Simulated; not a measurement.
Computed properties of TaSe2

TaSe$_{2}$:
Space group R-3m, hexagonal axes (No. 166); a = b = 3.495 Å, c = 21.043 Å, α = β = 90.00°, γ = 120.00°

```
atom  site  symmetry       x       y       z
----  ----  --------  ------  ------  ------
Se      6c        3m  0.0000  0.0000  0.2546
Ta      3a       -3m  0.0000  0.0000  0.0000
```
(The calculation used a cell of 3 atoms; values per cell refer to that cell.)

Space group R-3m (No. 166); conventional cell a = 3.4945 Å, b = 3.4945 Å, c = 21.0428 Å, α = 90.00°, β = 90.00°, γ = 120.00°.

Method: plane-wave PAW PBE. Structure relaxed to zero pressure with the same functional. Other levels are named where they apply.

Cell and energy:

```json
{
 "volume_per_atom": "24.73 Å³",
 "density": "7.59 g/cm³",
 "Formation energy from the elements (no fitted shifts)": "-797 meV/atom"
}
```

Electronic structure:

```json
{
  "electronic_character": "metallic (no gap)",
  "Density of states at the Fermi level": "0.64 states/eV per atom (mean over ±0.08 eV)"
}
```

The workflow started from an entry of the Crystallography Open Database (COD), which files this formula under 5 space groups. Whether it is the stable phase at ambient conditions was not checked. Symmetry was held in the PBE relaxation; its stability against distortions is not shown here. The run is not spin-polarised. A crystal of weakly bound layers computed without a dispersion correction: the cell and the soft elastic constants depend strongly on that. With an odd number of electrons in the cell and no spin polarisation, the count alone makes it a metal. The references are the lowest solids computed at this level, not always the standard phases. Spin–orbit coupling is left out wherever it is not named.

Potentials: the later of the program's two PAW sets.
